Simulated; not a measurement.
C in space group P4_32_12 (No. 96; C on 4a, C on 8b) at seven volumes, DFT-PBE with PAW potentials, shape and atoms relaxed at each. One row is withheld.

| V (Å³/atom) | P (GPa) | gap on the k-mesh (eV) |
|---|---|---|
| 5.132 | 44.59 | 5.10 |
| 5.301 | 27.52 | 5.07 |
| 5.471 | 12.76 | 5.04 |
| 5.640 | 0.01 | 4.98 |
| 5.809 | -11.02 | 4.86 |
| 5.978 | ? | ? |
| 6.147 | -28.73 | 4.62 |

Task: Fit the shown pressures and predict the withheld one.

Result: P = (3/2)B₀(x^(7/2) − x^(5/2))[1 + (3/4)(B′ − 4)(x − 1)] with x = (V₀/V)^(2/3). Least squares on the six rows gives V₀ = 5.640 Å³/atom, B₀ = 394 GPa, B′ = 3.84. At V = 5.978, x = 0.9619 and P = -20.51 GPa. The run itself gave -20.54 GPa.

Task: Do the same for the gap.

Result: A parabola in y = ln(V/V₀) gives E_g = 4.97 + (-2.8)y + (-15)y² eV; at y = 0.0582 that is 4.76 eV. The run gave 4.74 eV.

The start of the workflow was typed in or built on a structure type; neither database checked (COD, Materials Project) lists it. It is not the phase usual at ambient conditions (space group No. 194, 227). The PBE relaxation kept the symmetry of its start; whether a distortion lowers the energy is not shown. The volume moved by 16 % from the start of the relaxation.

Potentials: the earlier of the program's two PAW sets.
